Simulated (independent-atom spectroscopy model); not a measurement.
# Angle-resolved photoemission from 0.54 nm Cr on GaAs

Simulated: angle-resolved photoelectron peak ratio of a uniform film on a substrate, with effective attenuation lengths from TPP-2M inelastic mean free paths (nominal band gaps) corrected for elastic scattering by the single-scattering albedo, Dirac-Hartree-Slater cross sections, magic-angle geometry in the dipole approximation. Angles are from the surface normal. Film Cr (7.01 g/cm³) on GaAs (5.32 g/cm³), photon energy 1486.7 eV, peaks Cr 2p3/2 (film) and Ga 2p3/2 (substrate).

Attenuation lengths: 1.28 nm for the film peak in the film, 0.614 nm for the substrate peak in the film and 0.826 nm in the substrate.

The ratio is R = R∞·[1 − exp(−d/(L_f cos θ))]/exp(−d/(L_s cos θ)), with L_f and L_s the first two lengths and R∞ = 2.029 the ratio of the bulk signals, which holds the third.

```
emission angle (°)  film/substrate ratio
                 0                  1.68
                10                  1.73
                20                  1.87
                30                  2.16
                40                  2.71
                45                  3.16
                50                  3.83
                55                  4.89
```
